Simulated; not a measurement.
MgO:
```xyz
4
Lattice="3.2719 0.0000 0.0000 -1.6360 2.8336 0.0000 0.0000 0.0000 4.9188" Properties=species:S:1:pos:R:3 pbc="T T T"
Mg     0.0000     1.8891     0.0095
Mg     1.6360     0.9445     2.4689
O      0.0000     1.8891     1.9807
O      1.6360     0.9445     4.4401
```

Cartesian axes are those of the cell as given.

Q: Give the high-frequency dielectric tensor and the Born effective charge tensors of the independent atoms from DFPT, LDA in a plane-wave PAW code.

A: 
ε∞:
```
2.98  0.00  0.00
0.00  2.98  0.00
0.00  0.00  3.09
```
Z* of atom 1 (Mg), rows: field, columns: displacement, in e:
```
1.79  0.00  0.00
0.00  1.79  0.00
0.00  0.00  1.91
```
Z* of atom 3 (O), rows: field, columns: displacement, in e:
```
-1.79   0.00   0.00
 0.00  -1.79   0.00
 0.00   0.00  -1.91
```

Space group P6_3mc (wurtzite). The first step of the workflow began from a Materials Project structure, measured or hypothetical; the Crystallography Open Database copy checked does not list it. It is not the phase usual at ambient conditions (space group No. 225). The LDA relaxation kept the symmetry of its start; its stability against distortions is not shown here.

Potentials: the earlier of the program's two PAW sets. The files were generated under PBE; for other functionals the program regenerates the frozen cores, and for LDA and PBEsol the local potential too.
